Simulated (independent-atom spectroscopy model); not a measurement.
## CeO₂: microprobe k-ratios

Material: CeO₂, density 7.22 g/cm³ (nominal value). Simulated microprobe data: single-scattering Monte Carlo (8000 tracks, Dirac elastic cross sections, Joy-Luo stopping), k-ratios against notional pure-element standards, absorption on the way out, no fluorescence or Coster-Kronig feeding. H to Be give no line. Absorption of lines under 1 keV comes from tables that are poor there, so their k-ratios are uncertain by tens of per cent; lines near an edge of the matrix are ill-defined too.

Beam 25 keV at normal incidence, take-off angle 52.5°.

```
 line  mass share (%)  k-ratio  k / mass fraction  escaping fraction  mean depth (nm)
Ce Lα            81.4    0.768               0.94               0.89              510
 O Kα            18.6    0.106               0.57               0.21              620
```

Run: 1.3 s of CPU time on 1 thread of Intel(R) Xeon(R) Processor @ 2.60GHz (shared host), peak memory 0.87 GiB. The time includes the standards where they had not yet been cached.
